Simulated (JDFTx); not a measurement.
ScB2(1 0 -1 0) slab cut from bulk ScB2 (space group P6/mmm, indices of the conventional cell, lattice of the Materials Project entry mp-2252, not re-optimised): 8 atoms in 8 planes, a 1x1 cell of 11.12 Å² (|a| = 3.145, |b| = 3.535 Å), 6.4 Å between the outermost planes, B outermost, slab composition Sc2B6, cell height 22.4 Å, 8×6×1 k mesh, Fermi smearing 0.01 Ha, no spin polarisation. Whether this polymorph is the ambient one wasn't checked. Neither spin polarisation nor a larger cell was tried.

All numbers are PBE, GBRV ultrasoft potentials, plane waves to 20/100 Ha results from JDFTx (a modified build), not measurements. Vacuum. The outer atoms relax from bulk positions, keeping the cell's symmetry; the lattice is not PBE's own optimum in this code, and that strain can shift the moves by a few hundredths of an ångström. Input:

```
lattice \
  5.9439634875 0.0000000000 0.0000000000 \
  0.0000000000 6.6809377410 0.0000000000 \
  0.0000000000 0.0000000000 42.3298651916
coords-type Lattice
ion B 0.6688094090 0.5000000000 -0.1418752590 1
ion B 0.1688094090 0.5000000000 -0.1013394710 1
ion B 0.1688094090 0.5000000000 -0.0202678940 0
ion B 0.6688094090 0.5000000000 0.0202678940 0
ion B 0.6688094090 0.5000000000 0.1013394710 1
ion B 0.1688094090 0.5000000000 0.1418752590 1
ion Sc 0.6688094090 0.0000000000 -0.0608036830 0
ion Sc 0.1688094090 0.0000000000 0.0608036830 0
ion-species pseudo/b_pbe_v1.4.upf
ion-species pseudo/sc_pbe_v1.upf
elec-cutoff 20 100
elec-ex-corr gga-PBE
coulomb-interaction Slab 001
coulomb-truncation-embed 0 0 0
kpoint-folding 8 6 1
elec-smearing Fermi 0.01
lcao-params 10
elec-n-bands 33
electronic-scf nIterations 100 energyDiffThreshold 1e-07
ionic-minimize nIterations 10 energyDiffThreshold 1e-5 knormThreshold 4e-4
dump-name vac.$VAR
dump End State Ecomponents EigStats BandEigs Forces ElecDensity IonicPositions Fillings Kpoints Dtot
```

How far do the free atoms of the upper face move along the normal, and how much energy is released?

B (atom 6) -0.32 Å, B (atom 5) 0.08 Å (positive: outward). The free energy falls by 1.473 eV per cell, 1061 mJ/m².
